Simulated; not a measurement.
Ga in space group P2_1/m (No. 11; Ga on 2e) at seven volumes, DFT-PBEsol with PAW potentials, shape and atoms relaxed at each. One row is withheld.

```
V (Å³/atom)  P (GPa)
-----------  -------
16.312          7.36
16.850             ?
17.388          2.05
17.926          0.05
18.463         -1.58
19.001         -3.00
19.539         -4.17
```

**Question.** Fit the shown pressures and predict the withheld one.

**Answer.** P = (3/2)B₀(x^(7/2) − x^(5/2))[1 + (3/4)(B′ − 4)(x − 1)] with x = (V₀/V)^(2/3). Least squares on the six rows gives V₀ = 17.944 Å³/atom, B₀ = 60.6 GPa, B′ = 5.07. At V = 16.850, x = 1.0428 and P = 4.47 GPa. The run itself gave 4.47 GPa.

The first step of the workflow began from a Materials Project structure, measured or hypothetical; the Crystallography Open Database files this formula in space group No. 63, but the cells were not matched. It is not the phase usual at ambient conditions (space group No. 64). The cell lies within 0.15 Å of space group Cmcm, so the lower symmetry may be a remainder of the relaxation. The cell keeps a stress of up to 0.2 GPa. The PBEsol relaxation kept the symmetry of its start; of distortions, only those at the zone centre were tested.

Potentials: the earlier of the program's two PAW sets. The files were generated under PBE; for other functionals the program regenerates the frozen cores, and for LDA and PBEsol the local potential too.
